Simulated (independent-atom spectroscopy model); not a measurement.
X-ray reflectivity of Cu / PbS / C / GaAs

Calculated: specular X-ray reflectivity by Parratt recursion with Névot-Croce roughness and Henke factors; no beam divergence or background; θ is the grazing angle of incidence, not 2θ. Photon energy 8047.8 eV; layers from the top.

```tsv
layer	density (g/cm³)	thickness (nm)	roughness of its top (nm)
Cu	8.72	2.14	0.71
PbS	6.53	12	0.61
C	2.19	2.7	0.9
GaAs	5.32	substrate	0.53
```

(θ (°), log₁₀ R): (0.100, -0.01), (0.150, -0.02), (0.200, -0.03), (0.250, -0.05), (0.300, -0.16), (0.350, -0.37), (0.400, -0.71), (0.450, -1.48), (0.500, -1.64), (0.550, -1.36), (0.600, -1.45), (0.650, -1.84), (0.700, -2.57), (0.750, -2.43), (0.800, -2.13), (0.850, -2.15), (0.900, -2.44), (0.950, -3.00), (1.000, -3.28), (1.050, -2.96), (1.100, -2.88), (1.150, -3.05), (1.200, -3.46), (1.250, -3.91), (1.300, -3.80), (1.350, -3.69), (1.400, -3.81), (1.450, -4.17), (1.500, -4.62), (1.550, -4.58), (1.600, -4.47), (1.650, -4.63), (1.700, -5.12), (1.750, -6.01), (1.800, -5.46), (1.850, -5.22), (1.900, -5.37), (1.950, -5.95), (2.000, -6.89), (2.050, -5.98)

The reflectivity stays below one half from 0.35° on. Away from its ends the grid shows 7 minima deeper than 0.02 in log₁₀ R, and log₁₀ R is -6.0 at 2.05°.
